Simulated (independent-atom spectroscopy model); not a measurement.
**X-ray reflectivity of HfN / Al₂O₃ / LiF / MgO**

Simulated: specular X-ray reflectivity by Parratt recursion with Névot-Croce roughness and Henke factors; no beam divergence or background; θ is the grazing angle of incidence, not 2θ. Photon energy 8047.8 eV; layers from the top.

| layer | density (g/cm³) | thickness (nm) | roughness of its top (nm) |
| --- | --- | --- | --- |
| HfN | 13.12 | 54.9 | 0.59 |
| Al₂O₃ | 3.71 | 13.9 | 0.76 |
| LiF | 2.45 | 41.5 | 0.74 |
| MgO | 3.58 | substrate | 0.86 |

```tsv
θ (°)	log₁₀ R
0.06	-0.01
0.07	-0.01
0.08	-0.01
0.09	-0.01
0.1	-0.01
0.11	-0.02
0.12	-0.02
0.13	-0.02
0.14	-0.02
0.15	-0.02
0.16	-0.02
0.17	-0.03
0.18	-0.03
0.19	-0.03
0.2	-0.03
0.21	-0.03
0.22	-0.04
0.23	-0.04
0.24	-0.04
0.25	-0.04
0.26	-0.05
0.27	-0.05
0.28	-0.05
0.29	-0.05
0.3	-0.06
0.31	-0.06
0.32	-0.06
0.33	-0.07
0.34	-0.07
0.35	-0.08
0.36	-0.08
0.37	-0.09
0.38	-0.10
0.39	-0.11
0.4	-0.12
0.41	-0.13
0.42	-0.15
0.43	-0.17
0.44	-0.21
0.45	-0.27
0.46	-0.36
0.47	-0.48
0.48	-0.60
0.49	-0.69
0.5	-0.76
0.51	-0.90
0.52	-0.98
0.53	-0.98
0.54	-1.02
0.55	-1.15
0.56	-1.30
0.57	-1.26
0.58	-1.21
0.59	-1.29
0.6	-1.45
0.61	-1.59
0.62	-1.57
0.63	-1.44
0.64	-1.43
0.65	-1.60
```

The reflectivity stays below one half from 0.46° on. Away from its ends the grid shows 2 minima deeper than 0.02 in log₁₀ R, and log₁₀ R is -1.6 at 0.65°.
